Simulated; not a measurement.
An input:

Input:
```yaml
crystal:
  lattice:
    - [2.2626994149, -3.9191803325, 0.0]
    - [2.2626994149, 3.9191803325, 0.0]
    - [0.0, 0.0, 7.427664543]
  atoms:
    - { symbol: Cd, position: [0.1664915785, 0.8335084215, 0.000434285] }
    - { symbol: Cd, position: [0.8335084215, 0.1664915785, 0.500434285] }
    - { symbol: Te, position: [0.8331801353, 0.1668198647, 0.874565715] }
    - { symbol: Te, position: [0.1668198647, 0.8331801353, 0.374565715] }
kpoints:
  mp_grid: { grid: [7, 7, 4] }
basis: { xc_grid: 2 }
hamiltonian:
  xc: lda
  pseudopotentials: { paw: { folder: ./paw }, kind: paw }
scf:
  occupations: { method: gaussian, width: 0.01 }
relax:
  f_tol: 0.002
  max_steps: 60
  cell: { stress_tol: 0.008 }
output: { eigenvalues: true }
```

### Question
How many symmetry operations and irreducible k-points will the run report?

### Answer
4 operations, 48 of 196 k-points. The input's cell and positions are slightly off the ideal hexagonal ones, so the run finds fewer operations than ideal wurtzite has.

### Question
With a cutoff of 420 eV, how many plane waves at Γ?

### Answer
2563.

It took around 60 core-seconds (rough) on shared server cores.

The structure is wurtzite, P6_3mc only within a loose tolerance. The workflow started from a Materials Project entry (that database holds measured and hypothetical structures alike); the Crystallography Open Database copy checked does not list it. It is not the phase usual at ambient conditions (space group No. 216). The LDA relaxation kept the symmetry of its start; whether a distortion lowers the energy is not shown. Scalar-relativistic: spin–orbit coupling is off unless named, which matters more the heavier the elements.

Potentials: the earlier of the program's two PAW sets. The files were generated under PBE; for other functionals the program regenerates the frozen cores, and for LDA and PBEsol the local potential too.

The program is a plane-wave DFT code.
